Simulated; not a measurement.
Polymorphs of Sr, each relaxed with the unnamed program at the LDA level (PAW):

A: β-Sn type (I4_1/amd)
a = 7.0410 Å, b = 7.0410 Å, c = 3.7860 Å, α = 90.00°, β = 90.00°, γ = 90.00°

| atom | site | symmetry | x | y | z |
|---|---|---|---|---|---|
| Sr | 4a | -4m2 | 0.0000 | 0.0000 | 0.0000 |

B: bcc (W type) (Im-3m)
a = b = c = 4.572 Å, α = β = γ = 90.00°

```tsv
atom	site	symmetry	x	y	z
Sr	2a	m-3m	0.0000	0.0000	0.0000
```

Q: Order them by energy per atom at 0 K (lowest first) at the level LDA.

A: B (+0 meV/atom), A (+250 meV/atom)

Not the usual ambient phase: A; B. Relaxed far from the usual cell of the phase: B. All cells were relaxed under the symmetry of their starts (and spin orders); stability against distortions was not tested throughout. Spin–orbit coupling is left out wherever it is not named.

Energies hold the estimated change up to a 700 eV cutoff; steps of a few meV lie near the error of the meshes.

Potentials: the earlier of the program's two PAW sets. The files were generated under PBE; for other functionals the program regenerates the frozen cores, and for LDA and PBEsol the local potential too.
